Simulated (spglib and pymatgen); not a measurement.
```cif
data_Ga2Sr
_chemical_formula_sum 'Sr1 Ga2'
_space_group_name_H-M_alt 'P6/mmm'
_space_group_IT_number 191
_space_group_name_Hall '-P 6 2'
_cell_length_a 4.30786
_cell_length_b 4.30786
_cell_length_c 4.80054
_cell_angle_alpha 90.000
_cell_angle_beta 90.000
_cell_angle_gamma 120.000
loop_
_atom_site_label
_atom_site_type_symbol
_atom_site_symmetry_multiplicity
_atom_site_Wyckoff_symbol
_atom_site_fract_x
_atom_site_fract_y
_atom_site_fract_z
_atom_site_occupancy
Sr1 Sr 1 a 0.00000 0.00000 0.00000 1
Ga1 Ga 2 d 0.33333 0.66667 0.50000 1
```

### Question
What layers does a cut along (101) meet, and what is the surface unit cell?

### Answer
Surface mesh 4.308 Å × 6.450 Å, angle 109.5°, area 26.19 Å². The stacking repeats (up to a lateral shift) every 2.946 Å. Layers (atoms within 0.1 Å grouped), per mesh:

| layer | height (Å) | atoms | gap to next (Å) |
|---|---|---|---|
| 1 | 0.00 | Ga | 0.49 |
| 2 | 0.49 | Sr | 0.49 |
| 3 | 0.98 | Ga | 1.96 |

The structure is the DFT-relaxed one (GGA, GGA+U or r2SCAN) of Materials Project entry mp-182. (spglib and pymatgen; tolerance 0.01 Å.)
